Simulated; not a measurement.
This cell of Ta2O5 (atoms displaced from a parent structure of space group Pmmm) is off equilibrium:

```
Ta2O5
1.0
    3.64920     0.00000     0.00000
    0.00000     7.67423     0.00000
    0.00000     0.00000     6.36506
Ta O
4 10
Direct
  0.50000   0.00000   0.53400
  0.50000   0.50000   0.46600
  0.00000   0.00000   0.96334
  0.00000   0.50000   0.03666
  0.50000   0.25000   0.50000
  0.50000   0.75000   0.50000
  0.00000   0.00000   0.65733
  0.00000   0.50000   0.70077
  0.00000   0.00000   0.29923
  0.00000   0.50000   0.34267
  0.00000   0.25000   0.00000
  0.00000   0.75000   0.00000
  0.50000   0.00000   0.00428
  0.50000   0.50000   0.99572
```

The numbers are results of LDA (plane waves to 420 eV, PAW, scalar-relativistic), not measurements. k mesh 9×5×5 (Γ-centred), Fermi-Dirac smearing 0.05 eV. Stress and pressure are positive under compression. Spin-orbit coupling is left out, though Ta is heavy. Ta2O5 is run without spin polarisation. The parent structure was relaxed with its symmetry unable to fall, and it has imaginary phonon modes, so it isn't a minimum of the energy. This structure of Ta2O5 comes from the Materials Project and wasn't matched to a measured cell, so whether it has been observed is unchecked.

Question: Predict the force on every atom, in eV/Å.

Answer: 
```
atom     Fx     Fy      Fz
----  -----  -----  ------
Ta1   0.000  0.000  -4.483
Ta2   0.000  0.000   4.483
Ta3   0.000  0.000   4.630
Ta4   0.000  0.000  -4.630
O5    0.000  0.000   0.000
O6    0.000  0.000   0.000
O7    0.000  0.000   0.545
O8    0.000  0.000  -0.725
O9    0.000  0.000   0.725
O10   0.000  0.000  -0.545
O11   0.000  0.000   0.000
O12   0.000  0.000   0.000
O13   0.000  0.000  -0.851
O14   0.000  0.000   0.851
```

Question: What is the stress tensor (GPa)?

Answer: 
```
   3.78     0.00     0.00
   0.00    -7.09     0.00
   0.00     0.00     0.52
```
The pressure, a third of the trace, is -0.93 GPa.

(A displaced cell: forces are minus the slopes of the energy, force constants its curvatures, and phonons follow from these.)
